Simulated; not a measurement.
## Energy ranking of TiMoC₂ structures

Level of theory: DFT PBE, scalar-relativistic, plane waves, PAW. Settings: cutoff 420 eV, Γ-centred meshes spaced at most about 0.3 Å⁻¹, and about 0.25 Å⁻¹ or finer for metals (2π included), Gaussian smearing. No spin polarisation.

Energies over the elements count from the elements' standard structures at the same level, with no fitted energy shifts.

All energies are static (0 K, no zero-point motion). Larger cells and other orderings weren't all tried, so the list isn't exhaustive. The reference form of C is held partly by dispersion forces, which this level lacks.

Invented guesses and database cells were relaxed alike, and ends that match in structure were merged. ΔE counts from the first row. Coordination counts C atoms around Mo and Ti (those within 1.25 times the shortest such distance or 1.15 times the sum of covalent radii, 1.27 where that leaves under three). The ends were matched against large subsets of the Crystallography Open Database and the Materials Project, so a missing match doesn't prove that a structure is unreported.

```
#              reached from  type and space group  atoms  Å³/atom  coordination  ΔE (meV/atom)  gap on mesh (eV)       in databases
1  a Materials Project cell        R-3m (No. 166)      4     10.2    Ti 6, Mo 6              0              0.00  Materials Project
2               random cell       P-3m1 (No. 164)      4     10.7    Ti 6, Mo 6            284              0.00           no match
3               random cell         P4mm (No. 99)      4     11.9    Ti 4, Mo 4            732              0.00           no match
4               random cell       P-6m2 (No. 187)      4     13.4    Ti 6, Mo 2            747              0.00           no match
5               random cell      P4/mmm (No. 123)      4     12.2    Ti 2, Mo 8            839              0.00           no match
6               random cell        P6mm (No. 183)      4     11.5    Ti 6, Mo 6           1310              0.00           no match
```

The lowest: Space group R-3m (No. 166), trigonal, a = 3.057 Å, c = 15.148 Å. Around Ti lie 6 C at 2.16 Å, 6 Ti at 3.06 Å and 6 Mo at 3.08 Å; around Mo lie 6 C at 2.18 Å, 6 Mo at 3.06 Å and 6 Ti at 3.08 Å; C has 3 Ti at 2.16 Å and 3 Mo at 2.18 Å. Its energy over the elements is −0.44 eV/atom. A negative formation energy is needed for stability but isn't enough: competing phases decide. Materials Project cells can be hypothetical, and an observed structure of this formula, if there is one, may be missing.

```yaml
crystal:
  lattice:
    - [1.52847, 0.88246, 5.04941]
    - [-1.52847, 0.88246, 5.04941]
    - [0.00000, -1.76492, 5.04941]
  atoms:
    - { symbol: Ti, position: [0.00000, 0.00000, 0.00000] }
    - { symbol: Mo, position: [0.50000, 0.50000, 0.50000] }
    - { symbol: C, position: [0.74884, 0.74884, 0.74884] }
    - { symbol: C, position: [0.25116, 0.25116, 0.25116] }
```

The second: Space group P-3m1 (No. 164), trigonal, a = 3.037 Å, c = 5.366 Å. Ti has 6 C at 2.21 Å and 2 Mo at 2.68 Å; Mo is surrounded by 6 C at 2.21 Å and 2 Ti at 2.68 Å; C is surrounded by 3 Ti at 2.21 Å and 3 Mo at 2.21 Å. Counting C atoms around Mo and Ti, the first and the second both have Ti 6, Mo 6. Cells relaxed within their symmetry can be saddle points. Some types were kept out of the candidates beforehand, so the set may lack a known form.
